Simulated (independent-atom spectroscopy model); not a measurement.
# X-ray reflectivity of Ti / W / TiO₂ / SrTiO₃

Model calculation of the specular X-ray reflectivity by Parratt recursion with Névot-Croce roughness and Henke factors; no beam divergence or background; θ is the grazing angle of incidence, not 2θ. Photon energy 17479.3 eV; layers from the top.

| layer | density (g/cm³) | thickness (nm) | roughness of its top (nm) |
| --- | --- | --- | --- |
| Ti | 4.04 | 26.5 | 0.34 |
| W | 18.66 | 4.27 | 0.71 |
| TiO₂ | 3.81 | 1.72 | 0.57 |
| SrTiO₃ | 5.12 | substrate | 0.57 |

(θ (°), log₁₀ R): (0.060, -0.01), (0.070, -0.01), (0.080, -0.01), (0.090, -0.02), (0.100, -0.02), (0.110, -0.03), (0.120, -0.04), (0.130, -0.07), (0.140, -0.25), (0.150, -0.37), (0.160, -0.17), (0.170, -0.20), (0.180, -0.35), (0.190, -0.47), (0.200, -0.38), (0.210, -0.34), (0.220, -0.38), (0.230, -0.50), (0.240, -0.65), (0.250, -0.68), (0.260, -0.63), (0.270, -0.62), (0.280, -0.69), (0.290, -0.83), (0.300, -0.99), (0.310, -1.05), (0.320, -1.02), (0.330, -1.01), (0.340, -1.07), (0.350, -1.21), (0.360, -1.41), (0.370, -1.56), (0.380, -1.56), (0.390, -1.53), (0.400, -1.56), (0.410, -1.69), (0.420, -1.93), (0.430, -2.22), (0.440, -2.34), (0.450, -2.27), (0.460, -2.24), (0.470, -2.34), (0.480, -2.61), (0.490, -3.15), (0.500, -3.96), (0.510, -3.51), (0.520, -3.24), (0.530, -3.33), (0.540, -3.78), (0.550, -4.49)

The reflectivity stays below one half from 0.18° on. Away from its ends the grid shows 7 minima deeper than 0.02 in log₁₀ R, and log₁₀ R is -4.5 at 0.55°.
